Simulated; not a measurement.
# How far is this SnSe3 from the hull?

Theory: DFT PBE, scalar-relativistic, plane waves, PAW. All cells share a 420 eV cutoff and Γ-centred k meshes spaced at most about 0.3 Å⁻¹ (about 0.25 or finer for metals, 2π included). No spin polarisation.

Energies over the elements count from the elements' standard structures at the same level, with no fitted energy shifts. The references include grey tin.

Temperature and zero-point effects are left out. No dispersion correction is applied, so the spacing and binding between layers, chains or molecules are poorly described (SnSe2 P-3m1). The reference form of Se is held partly by dispersion forces, which this level lacks.

The competitors are the elements and 3 reference phases of this chemical system (from databases or known types: Sn3Se, SnSe, SnSe2), relaxed at the same level; other known phases may be missing.

The candidate was reached from: GaF3 type (R-3c).

```xyz
8
Lattice="2.9776 1.7191 7.0680 -2.9776 1.7191 7.0680 0.0000 -3.4382 7.0680" Properties=species:S:1:pos:R:3 pbc="T T T"
Sn    0.0000    0.0000   10.6020
Sn    0.0000    0.0000    0.0000
Se   -0.7850   -2.0786   12.3690
Se   -1.4076    1.7191   12.3690
Se   -2.1926   -0.3595    8.8350
Se    1.4076   -1.7191    8.8350
Se    0.7850    2.0786    8.8350
Se    2.1926    0.3595   12.3690
```

**Question.** Is it stable, and against what?

**Answer.** Not stable. Its formation energy is 0.058 eV/atom. The lowest competing mixture at this composition is this:

| phase | space group | source | share of atoms | ΔE_f (eV/atom) |
| --- | --- | --- | --- | --- |
| Se | - | element | 0.2500 | 0.000 |
| SnSe2 | P-3m1 (No. 164) | COD | 0.7500 | -0.342 |

The mixture lies at -0.257 eV/atom, and the candidate lies 0.32 eV/atom above it (0.31 eV/atom from unrounded values). The candidate matches no cell in the subsets of the Crystallography Open Database and the Materials Project at hand. A phase this far over the hull is unlikely to be made.
